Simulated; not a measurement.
An input:

Input:
```yaml
crystal:
  lattice:
    - [3.0773466519, 0.0, 0.0]
    - [-1.538673326, 2.6650603768, 0.0]
    - [0.0, 0.0, 3.042057026]
  atoms:
    - { symbol: Mg, position: [0.0, 0.0, 0.0] }
kpoints:
  mp_grid: { grid: [15, 15, 13] }
  band_path:
    path:
      - [[0.0, 0.0, 0.0], [0.5, 0.0, 0.0], [0.3333333333, 0.3333333333, 0.0], [0.0, 0.0, 0.0], [0.0, 0.0, 0.5], [0.5, 0.0, 0.5], [0.3333333333, 0.3333333333, 0.5], [0.0, 0.0, 0.5]]  # Γ-M-K-Γ-A-L-H-A
      - [[0.5, 0.0, 0.5], [0.5, 0.0, 0.0]]  # L-M
      - [[0.3333333333, 0.3333333333, 0.5], [0.3333333333, 0.3333333333, 0.0]]  # H-K
    npoints: 12
hamiltonian:
  xc: r2scan
  pseudopotentials: { kind: paw }
scf:
  n_extra_bands: 8
  convergence: { dr2_threshold: 0.0000000001 }
  occupations: { method: gaussian, width: 0.1 }
checkpoint: { write: metal.run }
output:
  forces: true
  stress: true
  eigenvalues: true
  cutoff_correction: 700 eV
  dos:
    e_range: [-15.0, 12.0]
    de: 0.05
    nscf_kmesh: { grid: [23, 23, 20] }
    projected: { site_lists: { cell: [Mg] } }
```

Problem. How many symmetry operations and irreducible k-points will the run report?

Solution. 24 operations, 189 of 2925 k-points.

Problem. With a cutoff of 500 eV, how many plane waves at Γ?

Solution. 635.

It took about 20 core-seconds (a rough figure) on shared server cores.

Space group P6/mmm (simple hexagonal). The first step of the workflow began from a Materials Project structure, measured or hypothetical; the Crystallography Open Database copy checked does not list it. It is not the phase usual at ambient conditions (space group No. 194). Symmetry was held in the r²SCAN relaxation. At this level the phase is mechanically unstable.

Potentials: the later of the program's two PAW sets.

The program is a plane-wave DFT code.
